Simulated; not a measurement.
An input:

Input:
```yaml
crystal:
  lattice:
    - [-1.7773511958, 1.7773511958, 4.3560706251]
    - [1.7773511958, -1.7773511958, 4.3560706251]
    - [1.7773511958, 1.7773511958, -4.3560706251]
  atoms:
    - { symbol: Hf, position: [0.0, 0.0, 0.0] }
    - { symbol: Au, position: [0.6673453256, 0.6673453256, 0.0] }
    - { symbol: Au, position: [0.3326546744, 0.3326546744, 0.0] }
kpoints:
  mp_grid: { grid: [16, 16, 16] }
  band_path:
    path:
      - [[0.0, 0.0, 0.0], [0.0, 0.0, 0.5], [0.25, 0.25, 0.25], [0.0, 0.5, 0.0], [0.0, 0.0, 0.0], [0.5, 0.5, -0.5], [0.2916194834, 0.7083805166, -0.2916194834]]  # Γ-X-P-N-Γ-M-S
      - [[-0.2916194834, 0.2916194834, 0.2916194834], [0.0, 0.0, 0.0]]  # S_0-Γ
      - [[0.0, 0.0, 0.5], [-0.0832389668, 0.0832389668, 0.5]]  # X-R
      - [[0.5, 0.5, -0.0832389668], [0.5, 0.5, -0.5]]  # G-M
    npoints: 12
hamiltonian:
  xc: r2scan
  pseudopotentials: { kind: paw }
scf:
  n_extra_bands: 8
  convergence: { dr2_threshold: 0.0000000001 }
  occupations: { method: gaussian, width: 0.1 }
checkpoint: { write: metal.run }
output:
  forces: true
  stress: true
  eigenvalues: true
  cutoff_correction: 700 eV
  dos:
    e_range: [-15.0, 12.0]
    de: 0.05
    nscf_kmesh: { grid: [25, 25, 25] }
    projected: { site_lists: { cell: [Au, Hf] } }
```

Q: How many symmetry operations and irreducible k-points will the run report?

A: 16 operations, 349 of 4096 k-points.

Q: With a cutoff of 500 eV, how many plane waves at Γ?

A: 1387.

It took roughly 4 core-minutes on shared server cores.

Space group I4/mmm (MoSi2 or CaC2 type). The workflow started from a Materials Project entry (that database holds measured and hypothetical structures alike); the Crystallography Open Database copy checked does not list it. Its standing as an ambient phase is unchecked. The cell was relaxed with r²SCAN under the symmetry of its start; whether a distortion lowers the energy is not shown. The run is not spin-polarised. Spin–orbit coupling is left out wherever it is not named.

Potentials: the later of the program's two PAW sets.

The program is a plane-wave DFT code.
